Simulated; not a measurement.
MgTe:
```
CELL_PARAMETERS angstrom
      2.11248     1.21964     3.44980
     -2.11248     1.21964     3.44980
      0.00000    -2.43928     3.44980
ATOMIC_POSITIONS crystal
  Mg 0.75003 0.75003 0.75003
  Te 0.24997 0.24997 0.24997
```

Relaxed with PBE. Special points in fractions of this cell's reciprocal vectors: Γ (0.000, 0.000, 0.000); T (0.500, 0.500, 0.500); H2 (0.750, 0.250, 0.500); H0 (0.500, -0.250, 0.250); L (0.500, 0.000, 0.000); S0 (0.375, -0.375, 0.000); S2 (0.625, 0.000, 0.375); F (0.500, 0.000, 0.500).

List the band energies nearest the valence-band maximum at these points for PBE (plane waves, PAW).

In eV from the valence-band maximum; about four levels below and three above (degenerate sets whole), none deeper than 8.9 eV; points with the same levels are listed once.

| k | below | above |
|---|---|---|
| Γ | -0.01 -0.01 -0.01 | 2.10 6.04 6.04 6.04 |
| T | -4.76 -0.50 -0.50 | 3.18 4.46 4.46 |
| H2 | -3.16 -3.16 -2.69 | 3.22 5.26 6.42 6.42 |
| L | -4.76 -0.50 -0.50 | 3.17 4.46 4.46 |
| S0 | -3.57 -3.32 -1.42 | 1.74 5.22 7.09 |
| F | -4.00 -1.78 -1.78 | 0.44 3.15 9.94 9.94 |

Space group Fm-3m (rock salt). A made-up cell: these elements were put on the sites of a structure type; the Crystallography Open Database copy checked does not list it. COD files the formula under space group No. 186, so this cell is another polymorph or a model. Its standing as an ambient phase is unchecked. The cell was relaxed with PBE under the symmetry of its start; of distortions, only those at the zone centre were tested. Point labels and valley counts follow the cell and symmetry of the run, lower than the named group. Scalar-relativistic: spin–orbit coupling is off unless named, which matters more the heavier the elements.

Potentials: the later of the program's two PAW sets.
